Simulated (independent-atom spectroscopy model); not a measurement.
Model calculation of the specular X-ray reflectivity by Parratt recursion with Névot-Croce roughness and Henke factors; no beam divergence or background; θ is the grazing angle of incidence, not 2θ. Photon energy 6930.3 eV (λ = 1.7890 Å).

Task: A film of Zr lies on MgO (density 3.58 g/cm³, roughness 0.85 nm). What thickness, density and surface roughness give this curve?

| θ (°) | log₁₀ R |
| --- | --- |
| 0.1 | -0.02 |
| 0.15 | -0.03 |
| 0.2 | -0.04 |
| 0.25 | -0.06 |
| 0.3 | -0.08 |
| 0.35 | -0.20 |
| 0.4 | -0.45 |
| 0.45 | -0.97 |
| 0.5 | -1.63 |
| 0.55 | -1.67 |
| 0.6 | -1.65 |
| 0.65 | -1.83 |
| 0.7 | -2.16 |
| 0.75 | -2.54 |
| 0.8 | -2.61 |
| 0.85 | -2.52 |
| 0.9 | -2.54 |
| 0.95 | -2.70 |
| 1 | -2.96 |
| 1.05 | -3.22 |
| 1.1 | -3.26 |
| 1.15 | -3.20 |
| 1.2 | -3.20 |
| 1.25 | -3.31 |
| 1.3 | -3.51 |
| 1.35 | -3.71 |
| 1.4 | -3.79 |
| 1.45 | -3.77 |
| 1.5 | -3.76 |
| 1.55 | -3.83 |
| 1.6 | -3.97 |
| 1.65 | -4.13 |
| 1.7 | -4.24 |
| 1.75 | -4.26 |
| 1.8 | -4.26 |
| 1.85 | -4.31 |
| 1.9 | -4.40 |
| 1.95 | -4.53 |
| 2 | -4.64 |
| 2.05 | -4.70 |
| 2.1 | -4.72 |
| 2.15 | -4.76 |
| 2.2 | -4.83 |
| 2.25 | -4.93 |
| 2.3 | -5.03 |
| 2.35 | -5.10 |
| 2.4 | -5.15 |
| 2.45 | -5.19 |
| 2.5 | -5.25 |
| 2.55 | -5.33 |
| 2.6 | -5.42 |
| 2.65 | -5.50 |
| 2.7 | -5.56 |
| 2.75 | -5.62 |
| 2.8 | -5.67 |
| 2.85 | -5.74 |
| 2.9 | -5.82 |
| 2.95 | -5.90 |
| 3 | -5.97 |
| 3.05 | -6.03 |

Result: The curve was made with thickness 15.6 nm, density 5.82 g/cm³ and roughness 0.45 nm. In a fit the fringe spacing fixes the thickness, the fringe contrast, and the critical angle where the film's is the higher one, the density, and the decay at high angle the roughness. Three successive clear minima on this grid, from 0.8° to 1.4°, give λ/(2Δsin θ) ≈ 17 nm without a refraction correction.
